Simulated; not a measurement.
In r²SCAN in a plane-wave PAW code, NiO in the nearly rock salt structure (R-3m) relaxes to a = 2.949 Å, c = 7.193 Å. Ni has 6 nearest neighbours from 2.08 Å (octahedral); O has 6 nearest neighbours from 2.08 Å (octahedral). Against the elements it lies at -1.15 eV/atom, with no fitted shifts.

The Kohn–Sham gap is 2.39 eV (indirect). Electrons at the band edge weigh 0.97, 1.1, 1.2 mₑ (principal values). The hole mass is 0.77, 0.91, 6.8 mₑ (principal values). The magnetic state found is antiferromagnetic.

An equation-of-state fit gives a bulk modulus of 2170 kbar. Bader charges are Ni +1.25, O -1.25 e.

The cell lies within 0.08 Å of space group Fm-3m (rock salt), so the lower symmetry may be a remainder of the relaxation or due to the spin order. The cell was relaxed with r²SCAN under the symmetry of its start, as lowered by the spin order. Spin order of the final state: antiferromagnetic, chosen from 5 collinear starts compared on coarse meshes (ties went to the first, and starts can fall back to one state), not a proven ground state. Textbook magnetic order: antiferromagnetic. Other orbital occupations within this spin state were not tried. No Hubbard U is applied. The references are the lowest solids computed at this level, not always the standard phases (solids in place of the gases).

Potentials: the earlier of the program's two PAW sets. The files were generated under PBE; for other functionals the program regenerates the frozen cores, and for LDA and PBEsol the local potential too.
